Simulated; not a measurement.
Zone-centre phonons of SrMg at 10 GPa: input and output

Computed with an electronic-structure code, DFT PBEsol, scalar-relativistic, plane waves, PAW.

Launched with:
```bash
dft run input.yaml --threads 1 --pin off --max-ram 3072MiB --backend cpu --events-out ev --progress --plain --runs-dir out
```

Input (bare energies are in eV):
```yaml
crystal:
  lattice:
    - [3.7584925409, 0.0, 0.0]
    - [0.0, 3.7584925409, 0.0]
    - [0.0, 0.0, 3.7584925409]
  atoms:
    - { symbol: Sr, position: [0.5, 0.5, 0.5] }
    - { symbol: Mg, position: [0.0, 0.0, 0.0] }
basis:
  ecutwfc: 420
kpoints:
  mp_grid: { grid: [12, 12, 12] }
hamiltonian:
  xc: pbesol
scf:
  occupations: { method: fermi_dirac, width: 0.15 }
output:
  eigenvalues: true
phonons:
  method: dfpt
  eigenvectors: true
```

Results section of the output:
```
--- Phonons (Γ-DFPT): 2 representative perturbations + reference, on 196 of 1728 k-points (Σ response iterations 6) ---
  k mesh reduced under 8 symmetry operations, with k and −k counted as one. Each operation leaves every solved perturbation unchanged. A smaller set is not used because it would not reduce the number of displacements ...
  ASR residual: 2.943e-5 → 0.000e0 eV/Å²; symmetrization residual: 4.627e-7 eV/Å²
  ASR residual per site (eV/Å²): 5.78e-6 2.94e-5
  Γ frequencies (cm⁻¹): 0.00 0.00 0.00 241.53 241.53 241.53
  non-analytic LO–TO correction: not included (Born effective charges unavailable; polar crystals: no LO–TO splitting at Γ)
```

The run took 30 s on 1 thread of Arm Neoverse V2, on a shared host, peak memory 0.64 GiB.

In a metal, frequencies and elastic constants depend on the k mesh and the smearing, soft modes and shear constants most. Other phases may be more stable at this pressure.